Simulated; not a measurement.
# How far is this Nb2Te6Mo from the hull?

All numbers below come from DFT PBE, scalar-relativistic, plane waves, PAW. All cells share a 420 eV cutoff and Γ-centred k meshes spaced at most about 0.3 Å⁻¹ (about 0.25 or finer for metals, 2π included). No spin polarisation.

Energies over the elements count from the elements' standard structures at the same level, with no fitted energy shifts.

These are static total energies at zero pressure. Weakly bound directions are ill-defined at this level, which has no dispersion term (Nb2Te6Mo P-3m1, Te2Mo P6_3/mmc, NbTe2 C2/m). Spin–orbit coupling, which can matter for Te, is left out. The reference form of Te is held partly by dispersion forces, which this level lacks.

The competitors are the elements and 10 reference phases of this chemical system (from databases or known types, among them Nb2Te3, Nb3Te, Nb3Te4, Nb5Te4, NbTe, NbTe2, NbTe4, Te2Mo), relaxed at the same level; other known phases may be missing.

The candidate was reached from: Nb/Mo ordered on a cell of NbTe2.

```yaml
crystal:
  lattice:
    - [3.63102, 0.00000, 0.00000]
    - [-1.81551, 3.14456, 0.00000]
    - [0.00000, 0.00000, 22.70562]
  atoms:
    - { symbol: Nb, position: [0.00000, 0.00000, 0.33704] }
    - { symbol: Nb, position: [0.00000, 0.00000, 0.66296] }
    - { symbol: Te, position: [0.66667, 0.33333, 0.25456] }
    - { symbol: Te, position: [0.66667, 0.33333, 0.58101] }
    - { symbol: Te, position: [0.66667, 0.33333, 0.92067] }
    - { symbol: Te, position: [0.33333, 0.66667, 0.07933] }
    - { symbol: Te, position: [0.33333, 0.66667, 0.41899] }
    - { symbol: Te, position: [0.33333, 0.66667, 0.74544] }
    - { symbol: Mo, position: [0.00000, 0.00000, 0.00000] }
```

Q: Into what would it decompose?

A: Its formation energy is -0.307 eV/atom. The lowest competing mixture at this composition is this:

```json
{"phase": "Te2Mo", "space group": "P6_3/mmc (No. 194)", "source": "Materials Project", "share of atoms": "0.3333", "ΔE_f (eV/atom)": "-0.267"}
{"phase": "NbTe2", "space group": "C2/m (No. 12)", "source": "COD", "share of atoms": "0.6667", "ΔE_f (eV/atom)": "-0.462"}
```

The mixture lies at -0.397 eV/atom, and the candidate lies 90 meV/atom above it. The candidate matches no cell in the subsets of the Crystallography Open Database and the Materials Project at hand. Checks: imaginary modes on a 2×2×1 q mesh (to 167i cm⁻¹). So it is a saddle point, neither stable nor metastable.
